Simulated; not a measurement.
Problem. Cs (fcc (Cu type), Fm-3m) is relaxed with the unnamed program at the PBEsol level (PAW). What lattice parameters of the conventional cell result?

Solution. a = 7.570 Å.

The first step of the workflow began from a Materials Project structure, measured or hypothetical; the Crystallography Open Database files this formula in space group No. 225, but the cells were not matched. It is not the phase usual at ambient conditions (space group No. 229). The PBEsol relaxation kept the symmetry of its start; whether a distortion lowers the energy is not shown. Spin–orbit coupling is left out wherever it is not named.

Potentials: the later of the program's two PAW sets.
